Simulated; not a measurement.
**Property card for two-dimensional HSi$_{4}$**

HSi₄:
```yaml
crystal:
  lattice:
    - [3.87173, 0.00000, 0.00000]
    - [-1.93586, 3.35301, 0.00000]
    - [0.00000, 0.00000, 53.00000]
  atoms:
    - { symbol: Si, position: [0.33333, 0.66667, 0.40381] }
    - { symbol: Si, position: [0.66667, 0.33333, 0.41815] }
    - { symbol: Si, position: [0.66667, 0.33333, 0.46279] }
    - { symbol: Si, position: [0.00000, 0.00000, 0.47767] }
    - { symbol: Si, position: [0.00000, 0.00000, 0.52233] }
    - { symbol: Si, position: [0.33333, 0.66667, 0.53721] }
    - { symbol: Si, position: [0.33333, 0.66667, 0.58185] }
    - { symbol: Si, position: [0.66667, 0.33333, 0.59619] }
    - { symbol: H, position: [0.33333, 0.66667, 0.37542] }
    - { symbol: H, position: [0.66667, 0.33333, 0.62458] }
```
The layer is periodic in x and y and isolated along z.

Method: plane-wave PAW PBE. Lattice and atoms are relaxed at this level; other levels are named.

Structure:

```
Item                                        Result
-------------------------------------  -----------
In-plane lattice                       a = 3.872 Å
Distance between the outermost nuclei      13.21 Å
```

Electronic structure:

```
Property                                                                                                          Value
------------------------------------------------------------------------------  ---------------------------------------
Band gap                                                                                             1.00 eV (indirect)
Valence-band maximum                                                                                               at Γ
Conduction-band minimum                                                         on the Γ–M line, 90 % of the way from Γ
Ionisation potential (Kohn–Sham)                                                                                4.79 eV
Electron affinity (Kohn–Sham)                                                                                   3.79 eV
Electron effective mass, in the valley on the Γ–M line, 90 % of the way from Γ           0.12 along x, 2.2 along y (mₑ)
Hole effective mass, in the valley at Γ                                                band 1: 0.95 mₑ; band 2: 0.13 mₑ
HSE06 gap on the PBE cell                                                                                       1.60 eV
HSE06 ionisation potential                                                                                      5.16 eV
```

Space group P-3m1 (diamond (111) sheet of 4 bilayers). The layer was typed in or built on a layer type; whether it exists free-standing was not checked. Symmetry was held in the PBE relaxation; its stability against distortions is not shown here.

Potentials: the later of the program's two PAW sets.
